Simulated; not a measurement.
Au (diamond, Fd-3m) under volume change, PBEsol (plane waves, PAW), scaled uniformly.

| V (Å³/atom) | E − E(relaxed) (meV/atom) | P (GPa) |
|---|---|---|
| 24.898 | 58.1 | 8.42 |
| 25.719 | ___ | ___ |
| 26.540 | 5.6 | 2.26 |
| 27.360 | 0.0 | 0.00 |
| 28.181 | ___ | ___ |
| 29.002 | 18.4 | -3.37 |
| 29.823 | 38.9 | -4.60 |

Problem. Fill in the missing entries.

Solution. 
- 28.181, E − E(relaxed) (meV/atom): 4.9
- 28.181, P (GPa): -1.85
- 25.719, E − E(relaxed) (meV/atom): 24.0
- 25.719, P (GPa): 5.02

Problem. What does a third-order Birch–Murnaghan fit give for V₀, B₀ and B′?

Solution. V₀ = 27.36 Å³/atom, B₀ = 68.2 GPa, B′ = 5.7.

The start of the workflow was typed in or built on a structure type; neither database checked (COD, Materials Project) lists it. It is not the phase usual at ambient conditions (space group No. 225). The PBEsol relaxation kept the symmetry of its start. At this level the phase is mechanically unstable. Scalar-relativistic: spin–orbit coupling is off unless named, which matters more the heavier the elements.

Potentials: the earlier of the program's two PAW sets. The files were generated under PBE; for other functionals the program regenerates the frozen cores, and for LDA and PBEsol the local potential too.
